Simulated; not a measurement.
**TlF: ab initio molecular dynamics**

The calculation used DFT PBE+D3(BJ), scalar-relativistic, plane waves, PAW. Cutoff 420 eV, shifted (0.5, 0.5, 0.5 steps) 2×2×2 k-points, Fermi–Dirac smearing of 0.02 eV. The mesh is coarse. Spin–orbit coupling is left out, which matters for the heavy elements here. No spin polarisation.

16 atoms, starting at 1.00 times the perfect crystal's volume (space group Pbcm, the cell as given, not relaxed at this level); Langevin thermostat and barostat at 200 K (friction 0.02 fs⁻¹), target pressure 0 GPa; 30 steps of 8 fs. The run is short and not equilibrated. The steps keep the starting cell's plane waves. 

First frame:

```
Tl F
1.0
     0.00000    5.48860   -5.18300
     0.00000   -5.48860   -5.18300
    -6.09556    0.00000    5.18300
Tl F
8 8
Direct
  0.25230 0.24270 0.74500
  0.75230 0.74270 0.74500
  0.24770 0.25730 0.25500
  0.74770 0.75730 0.25500
  0.24270 0.75230 0.74500
  0.74270 0.25230 0.74500
  0.25730 0.74770 0.25500
  0.75730 0.24770 0.25500
  0.97675 0.91395 0.14070
  0.47675 0.41395 0.14070
  0.52325 0.58605 0.85930
  0.02325 0.08605 0.85930
  0.91395 0.47675 0.14070
  0.41395 0.97675 0.14070
  0.58605 0.02325 0.85930
  0.08605 0.52325 0.85930
```

```
Mean temperature over the second half                                                                                                                                                                                                                      : 213 K
Mean pressure over the second half (kinetic part included)                                                                                                                                                                                                 : 1.2 GPa
Mean potential energy above the perfect crystal (as given, at volume ratio 1; besides heat the difference comes from the crystal's own forces of up to 0.16 eV/Å and pressure of 1.1 GPa; its own run had another smearing, without effect beside its gap) : 20 meV/atom
Mean volume over the second half                                                                                                                                                                                                                           : 21.74 Å³/atom
Mean-square drift of F from first to last step (mean shift of all atoms removed)                                                                                                                                                                           : 0.08 Å²
Mean-square drift of Tl from first to last step (mean shift of all atoms removed)                                                                                                                                                                          : 0.01 Å²
```

Pair distribution functions g(r), second half of the run, up to half the cell's height:

```tsv
r (Å)	F-Tl
2.15	0.0
2.25	0.2
2.35	1.4
2.45	3.2
2.55	3.9
2.65	5.6
2.75	4.0
2.85	2.4
2.95	1.2
```

Along the run (potential energy from its first value; pressure with the kinetic part):

```tsv
t (fs)	T (K)	ΔE_pot (meV/atom)	P (GPa)
0.0	188	0.0	1.2
8.0	176	0.2	1.1
16.0	172	1.6	1.1
24.0	176	4.3	1.1
32.0	200	7.1	1.0
40.0	166	9.0	0.9
48.0	214	10.6	1.0
56.0	158	12.9	0.9
64.0	129	15.2	0.9
72.0	187	16.2	1.0
80.0	205	16.3	0.9
88.0	225	15.8	0.9
96.0	188	14.9	0.8
104.0	138	14.6	0.8
112.0	178	14.6	0.9
120.0	169	16.1	0.9
128.0	161	19.4	1.0
136.0	179	22.5	1.1
144.0	183	22.4	1.1
152.0	227	20.6	1.1
160.0	210	18.2	1.1
168.0	204	15.8	1.1
176.0	209	14.9	1.2
184.0	235	15.5	1.3
192.0	245	17.6	1.4
200.0	255	20.1	1.5
208.0	235	22.3	1.5
216.0	234	23.4	1.4
224.0	239	23.2	1.3
232.0	201	21.7	1.2
240.0	222	20.4	1.1
```

Wall times with 16 atoms in the input: PBE+D3(BJ) single point, 2.3 s; PBE+D3(BJ) dynamics run, 69 s. They ran on 4 threads (processor not recorded). Launch command: `dft run input.yaml --threads 4 --pin off --max-ram 5120MiB --backend cpu --events-out ev --progress --plain --runs-dir out`. Each time covers all that its run computed. The program was a development build.
